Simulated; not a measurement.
A scan (energy against volume; even scaling of the relaxed cell, symmetry kept) gave these values. Calculation: PBEsol (plane waves to 420 eV, PAW, scalar-relativistic).

| Quantity | Result |
|---|---|
| Bulk modulus at fixed cell shape B₀ (third-order Birch-Murnaghan fit) | 307 GPa |
| Pressure derivative B₀′ (fit) | 4.3 |
| Equilibrium volume of the fit | 7.71 Å³/atom |

### Question
Of these crystals, all scanned alike, which one is it?
A) GaAs (space group I-4m2)
B) CoPdO₂ (delafossite type, space group R-3m)
C) SiO₂ (space group Pbcn)
D) K₂NiO₂ (space group I4/mmm)

### Answer
C, SiO₂ (space group Pbcn). The others have, for the bulk modulus at fixed cell shape: GaAs 78.5 GPa, CoPdO2 238 GPa, K2NiO2 32.8 GPa

All were relaxed with their symmetry unable to fall. CoPdO2 is run without spin polarisation and with no Hubbard U. CoPdO2 was placed on the delafossite prototype, the structure of the known metallic oxide usually written PdCoO2. K2NiO2 is run spin-polarised and with no Hubbard U. Relaxed K2NiO2 ends ferromagnetic. The relaxation of GaAs began in Imm2 and ended in this group. This structure of GaAs comes from the Materials Project and wasn't matched to a measured cell, so whether it has been observed is unchecked; the measured ambient cells at hand have space group No. 216. This structure of SiO2 comes from the Materials Project and wasn't matched to a measured cell, so whether it has been observed is unchecked; the measured ambient cells at hand have space group No. 92 or 136 or 152 or 180. The magnetic order is the one the run started from; other orders were not tried. (This holds for the magnetic or f-shell members.) With the shape held, the modulus is that of even scaling; a crystal free to change shape is softer.

(A scan under strain: stresses follow from slopes of the energy per volume, elastic moduli from its curvatures.)
